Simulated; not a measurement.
According to DFT-PBEsol with PAW potentials, BaTiO3 in the orthorhombic phase (Amm2; Ba on 2a, Ti on 2b, O on 4e, O on 2a) relaxes to a = 3.950 Å, b = 5.658 Å, c = 5.679 Å. Ba has 12 nearest neighbours from 2.75 Å (cuboctahedral). Against the elements it lies at -3.18 eV/atom, with no fitted shifts.

The Kohn–Sham gap is 2.15 eV (indirect). HSE06 on the same cell gives 3.64 eV. Gap from PBEsol with spin–orbit coupling: 2.15 eV. Electrons at the band edge weigh 0.47, 0.76, 1.1 mₑ (principal values).

An equation-of-state fit gives a bulk modulus of 1230 kbar. Born charges are Ba +2.80, Ti +6.37, O -3.19 to -2.99 e.

This is a known low-temperature phase of the composition, computed here at zero pressure and temperature. The cell was relaxed with PBEsol under the symmetry of its start; whether a distortion lowers the energy is not shown. No spin polarisation was allowed. The references are the lowest solids computed at this level, not always the standard phases (solids in place of the gases). Scalar-relativistic: spin–orbit coupling is off unless named, which matters more the heavier the elements.

Potentials: the earlier of the program's two PAW sets. The files were generated under PBE; for other functionals the program regenerates the frozen cores, and for LDA and PBEsol the local potential too.
